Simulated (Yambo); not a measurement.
GaAlN2 (space group P-4m2, No. 115) under isotropic strain of +1 % on all lattice vectors; a = b = 3.174 Å, c = 4.468 Å, α = β = γ = 90.00°. With the G0W0 scissor the direct gap on the mesh is 3.81 eV. Axes are Cartesian, with cell vectors (Å) (3.17, 0.00, 0.00), (0.00, 3.17, 0.00), (0.00, 0.00, 4.47).

Q: Does this run resolve the lowest exciton, and if so, what are its energy and binding? (Yambo, PBE bands; 8×8×6 mesh, 5 valence and 3 conduction bands, static screening with 33 bands and a 4 Ry block, scissor 1.17 eV, Tamm-Dancoff.)

A: No. The lowest state covers only about 1 of the 384 k points, so the mesh doesn't resolve it: its energy and its distance from the direct gap are mesh artefacts. An extended exciton needs a far denser mesh. The scissor comes from a G0W0 run whose convergence isn't established. Spin-orbit splittings are left out.

Geometry strained from the cell relaxed with PBEsol, atoms relaxed again.

The structure is a Materials Project entry; no match was found in the copy of COD used, and its stability was not checked.

The potentials are those of PseudoDojo's stringent table.
